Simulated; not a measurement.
YSi$_{2}$:
```
YSi2
1.0
    4.10158     0.00000     0.00000
   -2.05079     3.55208     0.00000
    0.00000     0.00000     3.95904
Y Si
1 2
Direct
  0.00000   0.00000   0.00000
  0.33333   0.66667   0.50000
  0.66667   0.33333   0.50000
```

Relaxed with PBE. Special points in fractions of this cell's reciprocal vectors: Γ (0.000, 0.000, 0.000); M (0.500, 0.000, 0.000); K (0.333, 0.333, 0.000); A (0.000, 0.000, 0.500); L (0.500, 0.000, 0.500); H (0.333, 0.333, 0.500).

Q: List the band energies nearest the Fermi level at these points for DFT-PBE with PAW potentials.

A: In eV from the Fermi level; about four levels below and three above (degenerate sets whole), none deeper than 8.9 eV; points with the same levels are listed once.

```tsv
k	below	above
Γ	-3.40 -3.40 -2.09 -1.34 -1.33	1.04 1.04 2.55 2.55
M	-8.67 -3.89 -2.61 -2.29	0.99 1.60 2.70
K	-8.87 -8.87 -6.10 -1.44 -1.44	0.94 0.94 1.28
A	-2.48 -2.48 -1.13 -1.13 -0.29	0.60 0.60 2.42
L	-4.46 -3.31 -3.23 -0.35	3.45 3.54 4.04
H	-8.85 -8.85 -4.88 -2.99 -2.99	1.37 2.46 2.46
```

Space group P6/mmm. Its axis ratio c/a = 0.97 departs by over 6 % from that of the usual cell of this phase: another minimum, or an error of the functional. The PBE relaxation kept the symmetry of its start; its stability against distortions is not shown here. The run is not spin-polarised. Scalar-relativistic: spin–orbit coupling is off unless named, which matters more the heavier the elements.

Potentials: the later of the program's two PAW sets.
